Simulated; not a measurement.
**GaFe$_{7}$N$_{2}$ (Fm-3m): electronic heat capacity from the density of states**

All numbers below come from DFT PBE, scalar-relativistic, plane waves, PAW.

Cutoff 420 eV; k points 8×8×8 on the computed 10-atom cell (Γ-centred); Gaussian smearing, width 0.10 eV; collinear spin from starting moments 0 2.07 2.07 2.07 2.07 2.07 2.07 3.3 0 0 μB.

Relaxed cell: Fm-3m, a = 7.569 Å, b = 7.569 Å, c = 7.569 Å, α = 90.00°, β = 90.00°, γ = 90.00°, 10 atoms in the primitive cell. Whether it is the stable form of this composition wasn't checked.

The density of states at the Fermi level is 13.442 states/eV in the cell of 10 atoms (1 formula unit; both spins, tetrahedra on a 12×12×12 mesh). The run ends with a moment of 15.00 μB a cell (largest on a site 3.00 μB), and the figure is for this state; a paramagnetic sample can have a quite different one. Another magnetic order, if the compound takes it, can change N(E_F) and the shape of the cell a good deal, and may open a gap, where γ is close to zero.

**Question.** What Sommerfeld coefficient does this give?

**Answer.** Per formula unit N(E_F) = 13.442 states/eV. γ = (π²/3) k_B² N(E_F) N_A = 2.357 mJ/(mol K²) per state/eV, so γ = 31.7 mJ/(mol K²), a mole of formula units. This is the bare band result: a measured γ of the same phase and magnetic order is as a rule larger by a factor 1 + λ from phonons and spin fluctuations. N(E_F) at one energy is sensitive to the mesh where the density of states has sharp peaks.

Moments started parallel, and an antiferromagnetic order may lie lower.

Only this magnetic start was tried.

Cost: 1 run of about 4.4 core-minutes, on Arm Neoverse V1 (shared hosts).